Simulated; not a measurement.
Na$_{3}$SbSe$_{4}$ in space group I-43m (No. 217; Na on 6b, Sb on 2a, Se on 8c) is relaxed with the unnamed program at the LDA level (PAW). What lattice parameters of the conventional cell result?

a = 7.271 Å.

Give the free coordinates with the occupied sites.

In one choice of origin and axes:

| atom | site | symmetry | x | y | z |
|---|---|---|---|---|---|
| Na | 6b | -42.m | 0.0000 | 0.0000 | 0.5000 |
| Sb | 2a | -43m | 0.0000 | 0.0000 | 0.0000 |
| Se | 8c | .3m | 0.3025 | 0.3025 | 0.3025 |

Is it a metal or does it have a gap at this level?

A gap of 0.76 eV, direct.

The workflow started from a Materials Project entry (that database holds measured and hypothetical structures alike); the Crystallography Open Database files this formula in space group No. 217, but the cells were not matched. Whether it is the stable phase at ambient conditions was not checked. The LDA relaxation kept the symmetry of its start; of distortions, only those at the zone centre were tested. Spin–orbit coupling is left out wherever it is not named.

Potentials: the later of the program's two PAW sets.
